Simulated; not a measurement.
# BeS: computed property card

BeS:
```yaml
crystal:
  lattice:
    - [3.42332, 0.00000, 0.00000]
    - [-1.71166, 2.96468, 0.00000]
    - [0.00000, 0.00000, 7.74601]
  atoms:
    - { symbol: Be, position: [0.00000, 0.50000, 0.33333] }
    - { symbol: Be, position: [0.50000, 0.50000, 0.66667] }
    - { symbol: Be, position: [0.50000, 0.00000, 0.00000] }
    - { symbol: S, position: [0.00000, 0.50000, 0.83333] }
    - { symbol: S, position: [0.50000, 0.50000, 0.16667] }
    - { symbol: S, position: [0.50000, 0.00000, 0.50000] }
```

Space group P6_422 (No. 181); conventional cell a = b = 3.4233 Å, c = 7.7460 Å, α = β = 90.00°, γ = 120.00°.

Method: plane-wave PAW PBEsol. Structure relaxed to zero pressure with the same functional. Other levels are named where they apply.

Cell and energy:

| Quantity | Result |
|---|---|
| Volume per atom | 13.10 Å³ |
| Density | 2.60 g/cm³ |
| Formation energy from the elements (no fitted shifts) | -0.81 eV/atom |

Electronic structure:

| Property | Result |
|---|---|
| Band gap | 2.48 eV (indirect) |
| Valence-band maximum | on the Γ–M line, 6 % of the way from Γ |
| Conduction-band minimum | on the M–K line, 9 % of the way from M (6 equivalent valleys) |
| Smallest direct gap on the standard path | 3.77 eV |
| Electron effective mass | 0.29, 0.40, 0.56 mₑ (principal values) |
| HSE06 gap on the PBEsol cell | 3.52 eV |

Mechanics:

| Property | Result |
|---|---|
| Bulk modulus (Birch–Murnaghan fit) | 1050 kbar |
| Pressure derivative B′ | 3.8 |
| Elastic constants (relaxed ions, GPa) | C11 = 198, C12 = 58.4, C13 = 55.0, C33 = 214, C44 = 67.5 |
| Mechanical stability | stable (all eigenvalues of C positive) |
| Hill bulk and shear moduli | 105 and 70.3 GPa |
| Young's modulus | 172 GPa |
| Poisson's ratio | 0.23 |
| Debye temperature from the elastic constants | 727 K |
| Piezoelectric stress constants (proper, relaxed ions, C/m²) | e14 = 0.04, e25 = -0.04 |

Dielectric response:

| Property | Value |
|---|---|
| Electronic dielectric constant ε∞ (DFPT) | 6.88 (xx = yy), 7.50 (zz) |
| Static dielectric constant ε0 (ions relaxed, cell fixed) | 11.1 (xx = yy), 11.4 (zz) |
| Born charges (a third of the trace) | Be +1.87, S -1.87 e |

Phonons:

| Quantity | Result |
|---|---|
| Highest zone-centre frequency (without LO–TO term) | 633 cm⁻¹ |
| Zone-centre stability | no imaginary mode at Γ |
| Dynamical stability on the path | stable (no imaginary branch) |
| Zero-point energy | 68.1 meV/atom |
| Vibrational entropy at 300 K | 16.4 J/(K·mol of atoms) |

The start of the workflow was typed in or built on a structure type; neither database checked (COD, Materials Project) lists it. COD files the formula under space group No. 216. Its standing as an ambient phase is unchecked. Symmetry was held in the PBEsol relaxation. Signs of piezoelectric constants follow the polarity of the cell as given. The references are the lowest solids computed at this level, not always the standard phases.

Potentials: the earlier of the program's two PAW sets. The files were generated under PBE; for other functionals the program regenerates the frozen cores, and for LDA and PBEsol the local potential too.
